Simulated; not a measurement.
SmF and its competing phases

Theory: DFT PBE, scalar-relativistic, plane waves, PAW, and for the lanthanide a 4f-in-core norm-conserving potential. Settings: cutoff 690 eV, Γ-centred meshes spaced at most about 0.3 Å⁻¹, and about 0.25 Å⁻¹ or finer for metals (2π included), Gaussian smearing. No spin polarisation.

Energies over the elements count from the elements' standard structures at the same level (F₂ as a molecule), with no fitted energy shifts.

These are static total energies at zero pressure.

The competitors are the elements and 1 reference phase of this chemical system (from databases or known types: SmF3), relaxed at the same level; other known phases may be missing.

The candidate was reached from: random cell.

```cif
data_structure
_symmetry_space_group_name_H-M 'P 1'
_symmetry_Int_Tables_number 1
_cell_length_a 3.7667
_cell_length_b 3.7667
_cell_length_c 4.4648
_cell_angle_alpha 90.000
_cell_angle_beta 90.000
_cell_angle_gamma 120.000
_cell_volume 54.86
loop_
_atom_site_label
_atom_site_type_symbol
_atom_site_fract_x
_atom_site_fract_y
_atom_site_fract_z
_atom_site_occupancy
Sm1 Sm 0.00000 0.00000 0.50000 1
F1 F 0.00000 0.00000 0.00000 1
```

Question: Into what would it decompose?

Answer: Its formation energy is -2.349 eV/atom. The lowest competing mixture at this composition is this:

| phase | space group | source | share of atoms | ΔE_f (eV/atom) |
| --- | --- | --- | --- | --- |
| Sm | - | element | 0.3333 | 0.000 |
| SmF3 | Pnma (No. 62) | Materials Project | 0.6667 | -4.108 |

The mixture lies at -2.739 eV/atom, and the candidate lies 0.39 eV/atom above it. The candidate matches no cell in the subsets of the Crystallography Open Database and the Materials Project at hand. A phase this far over the hull is unlikely to be made.

The lanthanide is trivalent by construction, without f bands, f moments or other valences. The reference runs of the other elements, and any phases without the lanthanide, used 420 eV, which shifts energies against them by under 10 meV/atom. The lanthanide's reference is the lowest of its hcp, dhcp and fcc cells.
